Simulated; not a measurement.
**Question.** Name crystals whose computed values (r²SCAN in a plane-wave PAW code) fall in these windows: HSE06 gap (eV) 1.0 to 1.3; electron conductivity mass (mₑ) 0.32 to 0.40.

**Answer.** 

| crystal | HSE06 gap (eV) | electron conductivity mass (mₑ) |
|---|---|---|
| BaAlSiH, P3m1 (Ba on 1a, Al on 1c, Si on 1b, H on 1c) | 1.19 | 0.37 |
| SnSe, Pnma (Sn on 4c, Se on 4c; from an MnP-type start, a = 8.68, b = 4.08, c = 6.41 Å) | 1.11 | 0.33 |
| BAs, Pm-3n (B on 6c, As on 6d) | 1.18 | 0.38 |
Others may fit too.

Typed or built starts, not in the databases checked: BAs, Pm-3n (B on 6c, As on 6d). Not the usual ambient phase: SnSe in this cell (the ambient phase is the layered GeS type, also Pnma); BAs, Pm-3n (B on 6c, As on 6d). Standing as an ambient phase not checked: BaAlSiH, P3m1 (Ba on 1a, Al on 1c, Si on 1b, H on 1c). All cells were relaxed under the symmetry of their starts (and spin orders); stability against distortions was not tested throughout. Scalar-relativistic: spin–orbit coupling is off unless named, which matters more the heavier the elements.

Potentials: the later of the program's two PAW sets.
